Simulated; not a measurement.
With the unnamed program at the PBEsol level (PAW), P2Ru in the orthorhombic phase (Pnnm; P on 4g, Ru on 2a) relaxes to a = 5.103 Å, b = 5.869 Å, c = 2.862 Å. Against the elements it lies at -0.71 eV/atom, with no fitted shifts.

It is gapped at this level: 0.46 eV (indirect). HSE06 on the same cell gives 1.07 eV. Gap from PBEsol with spin–orbit coupling: 0.46 eV. Electrons at the band edge weigh 0.38, 0.76, 1.8 mₑ (principal values).

An equation-of-state fit gives a bulk modulus of 204 GPa. The elastic constants imply a Debye temperature near 656 K. Born charges are P +3.07, Ru -6.14 e. Bader charges are P -0.04, Ru +0.07 e.

The workflow started from a Materials Project entry (that database holds measured and hypothetical structures alike); the Crystallography Open Database files this formula in space group No. 58, but the cells were not matched. Whether it is the stable phase at ambient conditions was not checked. Symmetry was held in the PBEsol relaxation; its stability against distortions is not shown here. No spin polarisation was allowed. The references are the lowest solids computed at this level, not always the standard phases. Spin–orbit coupling is left out wherever it is not named.

Potentials: the later of the program's two PAW sets.
